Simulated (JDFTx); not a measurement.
An input for a modified build of JDFTx (Sr(0001), linear PCM (GLSSA13), water, 1 M NaF; bohr, hartree) and the course of its log:

```
lattice \
  8.1280896293 -4.0640448146 0.0000000000 \
  0.0000000000 7.0391320965 0.0000000000 \
  0.0000000000 0.0000000000 50.2667149150
coords-type Lattice
ion Sr 0.6666666667 0.3333333333 -0.1963798600 0
ion Sr 0.3333333333 0.6666666667 -0.0662082710 0
ion Sr 0.6666666667 0.3333333333 0.0662082710 0
ion Sr 0.3333333333 0.6666666667 0.1963798600 0
ion-species pseudo/sr_pbe_v1.upf
elec-cutoff 20 100
elec-ex-corr gga-PBE
coulomb-interaction Slab 001
coulomb-truncation-embed 0 0 0
kpoint-folding 6 6 1
elec-smearing Fermi 0.01
elec-n-bands 30
electronic-scf nIterations 100 energyDiffThreshold 1e-08
fluid LinearPCM
pcm-variant GLSSA13
fluid-solvent H2O
fluid-cation Na+ 1
fluid-anion F- 1
fluid-minimize nIterations 400 knormThreshold 1e-12
wavefunction read vac.wfns
elec-initial-eigenvals vac.eigenvals
dump-name f0.$VAR
dump End State Ecomponents EigStats BandEigs Forces ElecDensity IonicPositions Fillings Kpoints Dtot FluidDebug BoundCharge FluidDensity
```

```
[one cycle in 5 is shown, and the last three; fluid-solver lines are left out]
	FillingsUpdate:  mu: -0.080628665  nElectrons: 40.000000
SCF: Cycle:  0   F: -123.412682725082533   dF: -3.276e-03   |Residual|: 6.302e-03   |deigs|: 9.792e-04
	FillingsUpdate:  mu: -0.048120378  nElectrons: 40.000000
SCF: Cycle:  5   F: -123.400743604929573   dF: +1.480e-02   |Residual|: 1.091e-02   |deigs|: 1.756e-02
	FillingsUpdate:  mu: -0.043573737  nElectrons: 40.000000
SCF: Cycle: 10   F: -123.387964076884614   dF: -2.756e-02   |Residual|: 1.434e-02   |deigs|: 3.089e-03
	FillingsUpdate:  mu: -0.058970657  nElectrons: 40.000000
SCF: Cycle: 15   F: -123.417971371268862   dF: +4.314e-04   |Residual|: 4.872e-03   |deigs|: 4.729e-03
	FillingsUpdate:  mu: -0.059071223  nElectrons: 40.000000
SCF: Cycle: 20   F: -123.418886286931539   dF: -1.073e-04   |Residual|: 3.804e-03   |deigs|: 3.476e-03
	FillingsUpdate:  mu: -0.049455596  nElectrons: 40.000000
SCF: Cycle: 25   F: -123.414127329496353   dF: -3.314e-03   |Residual|: 5.150e-03   |deigs|: 3.058e-03
	FillingsUpdate:  mu: -0.048331455  nElectrons: 40.000000
SCF: Cycle: 30   F: -123.197988986034218   dF: +1.808e-01   |Residual|: 3.036e-02   |deigs|: 1.060e-02
	FillingsUpdate:  mu: -0.048098477  nElectrons: 40.000000
SCF: Cycle: 35   F: -123.412825210171533   dF: +5.815e-03   |Residual|: 6.806e-03   |deigs|: 7.899e-03
	FillingsUpdate:  mu: -0.059055534  nElectrons: 40.000000
SCF: Cycle: 40   F: -123.418707251801905   dF: +2.665e-04   |Residual|: 3.222e-03   |deigs|: 1.044e-03
	FillingsUpdate:  mu: -0.057422363  nElectrons: 40.000000
SCF: Cycle: 45   F: -123.418456229934293   dF: -1.088e-03   |Residual|: 3.849e-03   |deigs|: 2.837e-03
	FillingsUpdate:  mu: -0.055278372  nElectrons: 40.000000
SCF: Cycle: 50   F: -123.417629434803203   dF: +2.703e-04   |Residual|: 4.093e-03   |deigs|: 1.523e-03
	FillingsUpdate:  mu: -0.056997796  nElectrons: 40.000000
SCF: Cycle: 55   F: -123.410345713799416   dF: +2.860e-03   |Residual|: 8.303e-03   |deigs|: 6.208e-04
	FillingsUpdate:  mu: -0.043249167  nElectrons: 40.000000
SCF: Cycle: 60   F: -123.016880639981963   dF: +3.959e-01   |Residual|: 3.825e-02   |deigs|: 1.513e-02
	FillingsUpdate:  mu: -0.052301812  nElectrons: 40.000000
SCF: Cycle: 65   F: -123.316473674304760   dF: +4.013e-02   |Residual|: 2.137e-02   |deigs|: 2.614e-03
	FillingsUpdate:  mu: -0.069278465  nElectrons: 40.000000
SCF: Cycle: 70   F: -123.416802974572775   dF: +3.783e-03   |Residual|: 6.858e-03   |deigs|: 3.434e-03
	FillingsUpdate:  mu: -0.058903232  nElectrons: 40.000000
SCF: Cycle: 75   F: -123.420287736629987   dF: -5.743e-04   |Residual|: 3.710e-03   |deigs|: 2.659e-03
	FillingsUpdate:  mu: -0.059120013  nElectrons: 40.000000
SCF: Cycle: 80   F: -123.414163291509809   dF: -2.513e-04   |Residual|: 7.077e-03   |deigs|: 4.173e-05
	FillingsUpdate:  mu: -0.058141478  nElectrons: 40.000000
SCF: Cycle: 85   F: -123.419730979547694   dF: -1.070e-04   |Residual|: 4.548e-03   |deigs|: 1.234e-03
	FillingsUpdate:  mu: -0.049500586  nElectrons: 40.000000
SCF: Cycle: 90   F: -123.412974264105358   dF: +2.747e-03   |Residual|: 5.770e-03   |deigs|: 2.005e-03
	FillingsUpdate:  mu: -0.046567461  nElectrons: 40.000000
SCF: Cycle: 95   F: -123.407604627222412   dF: -1.497e-01   |Residual|: 8.155e-03   |deigs|: 6.298e-03
	FillingsUpdate:  mu: -0.040314109  nElectrons: 40.000000
SCF: Cycle: 97   F: -123.398348460179363   dF: +7.639e-03   |Residual|: 1.093e-02   |deigs|: 5.502e-03
	FillingsUpdate:  mu: -0.042526145  nElectrons: 40.000000
SCF: Cycle: 98   F: -123.403701164789382   dF: -5.353e-03   |Residual|: 9.650e-03   |deigs|: 2.450e-03
	FillingsUpdate:  mu: -0.040231208  nElectrons: 40.000000
SCF: Cycle: 99   F: -123.396990059303690   dF: +6.711e-03   |Residual|: 1.155e-02   |deigs|: 2.329e-03
SCF: None of the convergence criteria satisfied after 100 iterations.
IonicMinimize: Iter:   0  F: -123.396990059303690  |grad|_K:  0.000e+00
IonicMinimize: Converged (|grad|_K<1.000000e-04).
```

This run gave no converged result. The electronic loop ended without meeting its threshold, so the last energy, levels and forces aren't results.
